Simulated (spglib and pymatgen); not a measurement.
## BaLiF3 in Pm-3m

Space group Pm-3m (No. 221); a = 3.989 Å, b = 3.989 Å, c = 3.989 Å, α = 90.00°, β = 90.00°, γ = 90.00°

```
atom  site  symmetry       x       y       z
----  ----  --------  ------  ------  ------
Ba      1a      m-3m  0.0000  0.0000  0.0000
Li      1b      m-3m  0.5000  0.5000  0.5000
F       3c    4/mm.m  0.0000  0.5000  0.5000
```

### Question
Generate every atomic position in the conventional cell.

### Answer
5 atoms, in fractional coordinates:

```
atom       x       y       z
----  ------  ------  ------
Ba    0.0000  0.0000  0.0000
Li    0.5000  0.5000  0.5000
F     0.0000  0.5000  0.5000
F     0.5000  0.0000  0.5000
F     0.5000  0.5000  0.0000
```

The structure is the DFT-relaxed one (GGA, GGA+U or r2SCAN) of Materials Project entry mp-10250. Worked out with spglib and pymatgen to 0.01 Å.
